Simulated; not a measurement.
## Fields on a plane of InAgSe2 (chalcopyrite)

```
CELL_PARAMETERS angstrom
     -3.07503     3.07503     5.93850
      3.07503    -3.07503     5.93850
      3.07503     3.07503    -5.93850
ATOMIC_POSITIONS crystal
  Ag 0.00000 0.00000 0.00000
  Ag 0.75000 0.25000 0.50000
  In 0.50000 0.50000 0.00000
  In 0.25000 0.75000 0.50000
  Se 0.37500 0.38176 0.50676
  Se 0.87500 0.86824 0.49324
  Se 0.13176 0.62500 0.00676
  Se 0.61824 0.12500 0.99324
```

The slice is a (100) plane (indices of the conventional cell) through the point (0.132, 0.625, 0.007) (fractional), spanned by u = [101] and v = [110] in vectors of this cell: u (6.15 Å) and v (11.88 Å, at 90° to u). It covers one period; positions are fractions (u, v).

Atoms on it: Se at (0.49, 0.75); Se at (0.49, 0.25); Se at (0.00, 0.00); Se at (0.99, 0.50).

The numbers are results of r2SCAN (plane waves to 500 eV, PAW, scalar-relativistic), not measurements. k mesh 8×8×8. Inside the PAW spheres the values are not all-electron values, and peaks at nuclei hang on which shells count as valence. InAgSe2 was relaxed with its symmetry unable to fall. Relaxed InAgSe2 has the space group of a phase filed in the COD or a table of measured cells, and wasn't matched to it further.

```
|xxx.#%%@@@@@@%:xx|
|xx =##%%@@@@@%* x|
| :+***#%@@@@%%#*-|
|###*+**##%%%%%%%%|
|@%#***+-.:+#%%@@@|
|@@%##+ xxxx=%@@@@|
|@@%%#=xxxxx *@@@@|
|@@@@%=xxxxxx+%@@@|
|@@@@%+xxxxx *%%@@|
|@@@@%#:xxxx:*##%@|
|@@@%%%#=..=+**#%%|
|%%%%%%%%%##****##|
|.-*%%%@@@%%#***=:|
|xx *%@@@@@%##*-xx|
|xxx=%@@@@@%%%* xx|
|xxx-%@@@@@@%%* xx|
|xxx=%@@@@@%%%* xx|
|xx *%@@@@@%##*-xx|
|.-*%%%@@@%%#***=:|
|%%%%%%%%%##****##|
|@@@%%%#=..=+**#%%|
|@@@@%#:xxxx:*##%@|
|@@@@%+xxxxx *%%@@|
|@@@@%=xxxxxx+%@@@|
|@@%%#=xxxxx *@@@@|
|@@%##+ xxxx=%@@@@|
|@%#***+-.:+#%%@@@|
|###*+**##%%%%%%%%|
| :+***#%@@@@%%#*-|
|xx =##%%@@@@@%+ x|
|xxx.#%%@@@@@@%:xx|
|xxx #%%@@@@@@% xx|
```
Scale: ten equal steps from -2.00 (start of ' ') to 6.05 (end of '@'), in the order ' .:-=+*#%@'. Values: electrostatic potential energy of an electron, from the cell's mean, in eV. The map has 17 points along u (one character each, u = 0 at the left) and 32 along v (v = 0 in the bottom row). Points within 1 Å of a nucleus are blanked (x), as the pseudised field means little there. Values under -2 eV are set to -2. The zero, the cell's mean, hangs on the PAW cores.

```
|xx66998866220000000000001155999977|
|9999998844110000000000000022779999|
|9999885522111111111111111111337788|
|6666442211112244666644111111112255|
|2222111111336688889988551111111111|
|0000000022668899999999884411000000|
|0000001144779988xxxx99997733000000|
|0000001144889977xxxx88998833000000|
|0000001144889999xxxx88997733000000|
|0000000022669999999999885511000000|
|1111001111226688998877552211111122|
|6644221111112244666644221111225566|
|9988662211111111111111111133668899|
|9999996611000000000000002255889999|
|xx889988330000000000000033778899xx|
|xxxx9999551100000000000033778888xx|
|xx889988330000000000000033778899xx|
|9999996611000000000000002255889999|
|9988662211111111111111111133668899|
|6644221111112244666644221111225566|
|1111001111226688998877552211111122|
|0000000022669999999999885511000000|
|0000001144889999xxxx88997733000000|
|0000001144889977xxxx88998833000000|
|0000001144779988xxxx99997733000000|
|0000000022668899999999884411000000|
|2222111111336688889988551111111111|
|6666442211112244666644111111112255|
|9999885522111111111111111111337788|
|9999998844110000000000000022779999|
|xx66998866220000000000001155999977|
|xxxx8888663300000000000011669999xx|
```
Scale: ten equal steps from 0.01 (start of '0') to 0.82 (end of '9'), in the order '0123456789'. Values: electron localisation function (ELF). The map has 17 points along u (two characters each, u = 0 at the left) and 32 along v (v = 0 in the bottom row). Points within 0.5 Å of a nucleus are blanked (x), as the pseudised field means little there.
